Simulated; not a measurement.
CdO:
```yaml
crystal:
  lattice:
    - [0.00000, 2.35402, 2.35402]
    - [2.35402, 0.00000, 2.35402]
    - [2.35402, 2.35402, 0.00000]
  atoms:
    - { symbol: Cd, position: [0.00000, 0.00000, 0.00000] }
    - { symbol: O, position: [0.50000, 0.50000, 0.50000] }
```

This is the r²SCAN-relaxed structure.

### Question
All from r²SCAN in a plane-wave PAW code, unless another level is named. Give the gap with spin–orbit coupling.

### Answer
0.06 eV.

### Question
Next, the weight of the valence-edge state by species (Voronoi cells)?

### Answer
O 81 %, Cd 19 %.

### Question
Next, the weight of the conduction-edge state by species (Voronoi cells)?

### Answer
Cd 57 %, O 43 %.

### Question
And the conduction-band minimum?

### Answer
at Γ.

### Question
Next, the valence-band maximum?

### Answer
at L.

Space group Fm-3m (rock salt). Symmetry was held in the r²SCAN relaxation; phonons on a q-mesh show no instability. Spin–orbit coupling is left out wherever it is not named.

Potentials: the earlier of the program's two PAW sets.
